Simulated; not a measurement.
Crystals of one structure type (rock salt) and one family of elements, relaxed and computed with LDA (plane waves, PAW).

```
crystal  V (Å³/atom)  B₀ by P(V) fit (GPa)
-------  -----------  --------------------
NaBr           24.20                  26.5
LiI            24.44                  25.7
CsF            24.53                  33.8
CsCl           38.22                     ?
RbI            44.83                  14.7
```

Question: Fit a straight line to ln B₀ against ln V and predict the withheld value.

Answer: Least squares on the 4 shown rows: ln B₀ = -1.08 × ln V + (6.797), with a scatter of 11 %. For CsCl this gives 17.5. The run itself gave 19.4, within the scatter.

Not the usual ambient phase: CsCl, rock salt. All cells were relaxed under the symmetry of their starts (and spin orders); stability against distortions was not tested throughout. Scalar-relativistic: spin–orbit coupling is off unless named, which matters more the heavier the elements.

Potentials: the later of the program's two PAW sets.
